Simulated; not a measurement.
Starting cell, Cu3N (ReO3 type, space group Pm-3m):

```yaml
crystal:
  lattice:
    - [3.82686, 0.00000, 0.00000]
    - [0.00000, 3.82686, 0.00000]
    - [0.00000, 0.00000, 3.82686]
  atoms:
    - { symbol: N, position: [0.00000, 0.00000, 0.00000] }
    - { symbol: Cu, position: [0.50000, 0.00000, 0.00000] }
    - { symbol: Cu, position: [0.00000, 0.00000, 0.50000] }
    - { symbol: Cu, position: [0.00000, 0.50000, 0.00000] }
```

Scan: atom 2 (Cu, nearest neighbour N at 1.913 Å; its periodic images, 3.8 Å or more away, move with it) is displaced towards the nearest neighbour, direction (-1.000, 0.000, 0.000) in Cartesian axes, by s. The other atoms stay.

Method: PBE (plane waves to 420 eV, PAW, scalar-relativistic). k mesh 7×7×7 (Γ-centred), Fermi-Dirac smearing 0.05 eV. Energies are smeared free energies. Cu3N is run without spin polarisation. Cu3N was relaxed with its symmetry unable to fall. ΔE is measured from the undisplaced structure.

```csv
s (Å),ΔE (meV/cell)
-0.380,1891
-0.304,1091
-0.228,withheld
-0.152,236
-0.076,57
0.000,0
0.076,57
0.152,236
0.228,withheld
0.304,1091
0.380,1891
```

Fit an even polynomial form (powers 2, 4) to the given rows and predict ΔE at s = -0.228.

Least squares on the 9 given rows: ΔE = (9559)·s² + (24470)·s⁴, in meV/cell with s in Å; root-mean-square residual 1.3 meV/cell. At -0.228 the fit gives 563 meV/cell; the calculation gives 564 meV/cell, so the interpolation is off by -1 (-0.2 %). The quadratic term alone would give 497 meV/cell.

(For displaced atoms, the force is minus the slope of the energy, and its curvature is a force constant, which sets phonon frequencies.)
